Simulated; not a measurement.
From formation energies to a reaction energy: HfTaN3

These are results of DFT PBE, scalar-relativistic, plane waves, PAW, not measurements. All cells share a 420 eV cutoff and Γ-centred k meshes spaced at most about 0.3 Å⁻¹ (2π included). No spin polarisation.

The zero of energy is the elements' standard structures at the same level (N₂ as a molecule); no fitted shifts are applied.

Temperature and zero-point effects are left out. Spin–orbit coupling, which can matter for Hf and Ta, is left out.

A trial structure of HfTaN3 (reached from: a relaxed cell, shaken at random and relaxed again; relaxed: space group Cc (No. 9), a = 5.651 Å, b = 5.515 Å, c = 8.694 Å, β = 105.9°) has a formation energy of -1.213 eV/atom. At its composition the lowest mixture among the elements and 15 reference phases computed alike (others may be missing) consists of these:

```json
{"phase": "Hf3N4 (Pnma)", "source": "Materials Project", "ΔE_f (eV/atom)": "-1.581"}
{"phase": "Ta3N5 (Cmcm)", "source": "COD", "ΔE_f (eV/atom)": "-1.039"}
```

Q: Write the balanced decomposition and find its energy per atom, per formula unit and per mole of formula units.

A: Balancing Hf, Ta and N gives 3 HfTaN3 → Hf3N4 + Ta3N5. The left side holds 15 atoms, and the products take 7/15 (Hf3N4) and 8/15 (Ta3N5) of them. The mixture therefore lies at 7/15 × (-1.581) + 8/15 × (-1.039) = -1.292 eV/atom. The reaction energy is -1.292 − (-1.213) = -0.079 eV/atom. Times 5 atoms that is -0.395 eV per HfTaN3, and times 96.485 it is -38 kJ per mole of HfTaN3. Decomposition is downhill, so the trial structure is unstable against this mixture.
